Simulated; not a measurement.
Monolayer Ag (flat honeycomb-type, P6/mmm in the vacuum cell, 2 atoms) under equal strain ε along x and y, atoms relaxed, the unnamed program at the PBE level (PAW). Strained cells keep size and symmetry, so buckling is not allowed; words on stability below refer to the unstrained layer.

```json
[
 {"ε (%)": "-4", "tension xx (N/m)": "-1.88"},
 {"ε (%)": "-2", "tension xx (N/m)": "?"},
 {"ε (%)": "0", "tension xx (N/m)": "0.00"},
 {"ε (%)": "2", "tension xx (N/m)": "0.60"},
 {"ε (%)": "4", "tension xx (N/m)": "1.05"}
]
```

Task: Fit the shown tensions and predict the withheld one.

Result: A parabola gives σ = -0.01 + 36.5ε + (-253)ε² N/m, whose slope estimates C11 + C12. At ε = -0.02 that is -0.84 N/m. The run itself gave -0.81 N/m.

The layer was typed in or built on a layer type; whether it exists free-standing was not checked. It is flat by the symmetry kept. The cell was relaxed with PBE under the symmetry of its start. At this level the flat layer is dynamically unstable (imaginary phonons). No spin polarisation was allowed.

Potentials: the later of the program's two PAW sets.
